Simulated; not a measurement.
Ge$_{2}$BP in space group R3m (No. 160; B on 3a, P on 3a, Ge on 3a, Ge on 3a) under volume change, plane-wave PAW PBEsol, shape and atoms relaxed at each volume.

```
V (Å³/atom)  E − E(relaxed) (meV/atom)  P (GPa)
-----------  -------------------------  -------
15.167                            49.6    11.53
15.667                            20.8     7.05
16.167                             4.9     3.24
16.668                             0.0     0.00
17.168                             4.4    -2.74
17.668                            16.7    -5.06
18.168                            35.6    -7.01
```

Question: What does a third-order Birch–Murnaghan fit give for V₀, B₀ and B′?

Answer: V₀ = 16.67 Å³/atom, B₀ = 98.8 GPa, B′ = 4.5.

The start of the workflow was typed in or built on a structure type; neither database checked (COD, Materials Project) lists it. Its standing as an ambient phase is unchecked. The PBEsol relaxation kept the symmetry of its start; whether a distortion lowers the energy is not shown.

Potentials: the earlier of the program's two PAW sets. The files were generated under PBE; for other functionals the program regenerates the frozen cores, and for LDA and PBEsol the local potential too.
